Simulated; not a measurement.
**Bi2Te3: computed property card**

Bi$_{2}$Te$_{3}$:
```
CELL_PARAMETERS angstrom
      4.43304     0.00000     0.00000
     -2.21652     3.83913     0.00000
      0.00000     0.00000    11.14686
ATOMIC_POSITIONS crystal
  Bi 0.33333 0.66667 0.18485
  Bi 0.66667 0.33333 0.81515
  Te 0.00000 0.00000 0.00000
  Te 0.33333 0.66667 0.66052
  Te 0.66667 0.33333 0.33948
```

Space group P-3m1 (No. 164), La2O3 or Ni2Al3 type; conventional cell a = 4.4330 Å, b = 4.4330 Å, c = 11.1469 Å, α = 90.00°, β = 90.00°, γ = 120.00°.

Method: plane-wave PAW PBE. Geometry: relaxed at this level of theory. Other levels are named where they apply.

Cell and energy:

```
Property                                                      Result
-----------------------------------------------------  -------------
Volume per atom                                             37.94 Å³
Density                                                   7.01 g/cm³
Formation energy from the elements (no fitted shifts)  -0.24 eV/atom
```

Electronic structure:

```
Property                                                                                                                      Result
----------------------------------------  ------------------------------------------------------------------------------------------
Band gap                                                                                                          0.73 eV (indirect)
Valence-band maximum                      off the standard path, at k = (0.000, 0.135, 0.372) in fractions of the reciprocal vectors
Conduction-band minimum                                                                                                         at Γ
Smallest direct gap on the standard path                                                                                     0.79 eV
Electron effective mass                                                                     0.083, 0.083, 0.65 mₑ (principal values)
Hole effective mass                                                                            0.23, 0.51, 1.2 mₑ (principal values)
```

A made-up cell: these elements were put on the sites of a structure type; neither database checked (COD, Materials Project) lists it. It is not the phase usual at ambient conditions (space group No. 166). Symmetry was held in the PBE relaxation; whether a distortion lowers the energy is not shown. The references are the lowest solids computed at this level, not always the standard phases. Scalar-relativistic: spin–orbit coupling is off unless named, which matters more the heavier the elements.

Potentials: the later of the program's two PAW sets.
